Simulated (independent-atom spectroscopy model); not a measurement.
Electron mean free paths of Ho₂Fe₁₇C

Material: Ho₂Fe₁₇C, density 8.202 g/cm³ (from a DFT-relaxed cell). Calculated: TPP-2M for λ, Dirac partial waves of free atoms for elastic scattering, and the effective attenuation length L = λ(1 − 0.738 ω), ω being the single-scattering albedo. The TPP-2M gap parameter is set to 0, which shortens the paths if the solid is an insulator. Both formulas are extrapolated above 2 keV.

TPP-2M valence count per formula unit: 158; free-electron plasmon energy 28.9 eV.

```tsv
energy (eV)	inelastic λ (nm)	elastic (nm)	transport (nm)	albedo	attenuation length (nm)
100	0.451	0.251	0.592	0.433	0.307
371	0.814	0.425	1.36	0.374	0.590
389	0.839	0.436	1.43	0.370	0.610
500	0.989	0.497	1.82	0.353	0.732
1000	1.62	0.722	4.07	0.285	1.28
1400	2.09	0.873	6.32	0.249	1.71
3000	3.82	1.38	18.3	0.173	3.33
10000	10.3	3.11	115	0.083	9.71
```
